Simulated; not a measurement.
MoPd:
```xyz
2
Lattice="0.0000 2.5727 2.5727 2.5727 0.0000 2.5727 2.5727 2.5727 0.0000" Properties=species:S:1:pos:R:3 pbc="T T T"
Pd     0.0000     0.0000     0.0000
Mo     2.5727     2.5727     2.5727
```

Relaxed with PBEsol. Special points in fractions of this cell's reciprocal vectors: Γ (0.000, 0.000, 0.000); X (0.500, 0.000, 0.500); U (0.625, 0.250, 0.625); K (0.375, 0.375, 0.750); L (0.500, 0.500, 0.500); W (0.500, 0.250, 0.750).

### Question
List the band energies nearest the Fermi level at these points for PBEsol in a plane-wave PAW code.

### Answer
In eV from the Fermi level; about four levels below and three above (degenerate sets whole), none deeper than 8.9 eV; points with the same levels are listed once.

```tsv
k	below	above
Γ	-5.68 -5.68 -5.10 -5.10 -5.10	1.15 1.15 1.15
X	-3.87 -3.00 -3.00 -0.54	0.74 0.74 1.06
U	-3.84 -3.47 -3.22 -0.73	0.10 0.49 0.56
L	-3.25 -3.25 -1.65 -1.65 -0.51	0.27 0.27 2.35
W	-2.68 -0.94 -0.12 -0.12	0.72 3.25 3.25
```

Space group Fm-3m (rock salt). The start of the workflow was typed in or built on a structure type; neither database checked (COD, Materials Project) lists it. Its standing as an ambient phase is unchecked. The PBEsol relaxation kept the symmetry of its start. At this level the phase is mechanically unstable. The run is not spin-polarised. Its formation energy is positive at this level, so the cell may be metastable or incomplete. Spin–orbit coupling is left out wherever it is not named.

Potentials: the earlier of the program's two PAW sets. The files were generated under PBE; for other functionals the program regenerates the frozen cores, and for LDA and PBEsol the local potential too.
